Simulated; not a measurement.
AlBW (Cmcm), relaxed with LDA (plane waves, PAW): a = 3.1720 Å, b = 13.8128 Å, c = 3.0821 Å, α = β = γ = 90.00°.

```
Property                              Result
------------------------------------  ------
ΔH_f (eV/atom)                         -0.35
B₀ by P(V) fit (GPa)                     245
highest Γ mode, no LO–TO term (cm⁻¹)     755
```

**Question.** The same phase is relaxed and computed with PBEsol in the same code. What are the cell and these values now?

**Answer.** a = 3.191 Å, b = 13.916 Å, c = 3.102 Å, α = 90.00°, β = 90.00°, γ = 90.00°.

ΔH_f (eV/atom): -0.34
B₀ by P(V) fit (GPa): 235
highest Γ mode, no LO–TO term (cm⁻¹): 747

Standing as an ambient phase not checked: AlBW, Cmcm (Al on 4c, B on 4c, W on 4c). All cells were relaxed under the symmetry of their starts (and spin orders); stability against distortions was not tested throughout. Rows with no word on spin ran without spin polarisation. Spin–orbit coupling is left out wherever it is not named.

Potentials: the later of the program's two PAW sets.

The program is a plane-wave DFT code.

Formation energies count from the lowest solids of the elements computed at the same level, not from gases.
